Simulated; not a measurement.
### Question
TiFe (CsCl type, space group No. 221) is relaxed with PBE in a plane-wave PAW code. What lattice parameters of the conventional cell result?

### Answer
a = 2.954 Å.

Space group Pm-3m (CsCl type). The first step of the workflow began from a Materials Project structure, measured or hypothetical; the Crystallography Open Database files this formula in space group No. 221, but the cells were not matched. Its standing as an ambient phase is unchecked. Symmetry was held in the PBE relaxation; whether a distortion lowers the energy is not shown. No spin polarisation was allowed.

Potentials: the later of the program's two PAW sets.
